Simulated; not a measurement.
SrIF:
```
SrIF
1.0
    4.24566     0.00000     0.00000
    0.00000     4.24566     0.00000
    0.00000     0.00000     9.00337
Sr I F
2 2 2
Direct
  0.50000   0.00000   0.14776
  0.00000   0.50000   0.85224
  0.50000   0.00000   0.67295
  0.00000   0.50000   0.32705
  0.50000   0.50000   0.00000
  0.00000   0.00000   0.00000
```

Relaxed with r²SCAN+D4. Special points in fractions of this cell's reciprocal vectors: Γ (0.000, 0.000, 0.000); X (0.000, 0.500, 0.000); M (0.500, 0.500, 0.000); Z (0.000, 0.000, 0.500); R (0.000, 0.500, 0.500); A (0.500, 0.500, 0.500).

**Question.** List the band energies nearest the valence-band maximum at these points for DFT-r²SCAN+D4 with PAW potentials.

**Answer.** In eV from the valence-band maximum; about four levels below and three above (degenerate sets whole), none deeper than 8.9 eV; points with the same levels are listed once.

```json
[
 {"k": "Γ", "below": "-0.39 -0.39 -0.20 0.00 0.00", "above": "5.08 5.12 5.18"},
 {"k": "X", "below": "-0.56 -0.56 -0.15 -0.15", "above": "5.90 5.90 6.09 6.09"},
 {"k": "M", "below": "-1.35 -1.35 -0.66 -0.66", "above": "5.42 5.42 7.24 7.24"},
 {"k": "Z", "below": "-0.36 -0.36 -0.03 -0.03", "above": "5.24 5.66 5.82"},
 {"k": "R", "below": "-0.47 -0.47 -0.14 -0.14", "above": "6.02 6.02 6.23 6.23"},
 {"k": "A", "below": "-1.37 -1.37 -0.65 -0.65", "above": "5.77 5.77 7.09 7.09"}
]
```

Space group P4/nmm. The workflow started from a Materials Project entry (that database holds measured and hypothetical structures alike); the Crystallography Open Database copy checked does not list it. Whether it is the stable phase at ambient conditions was not checked. The r²SCAN+D4 relaxation kept the symmetry of its start; its stability against distortions is not shown here. Spin–orbit coupling is left out wherever it is not named.

Potentials: the later of the program's two PAW sets.
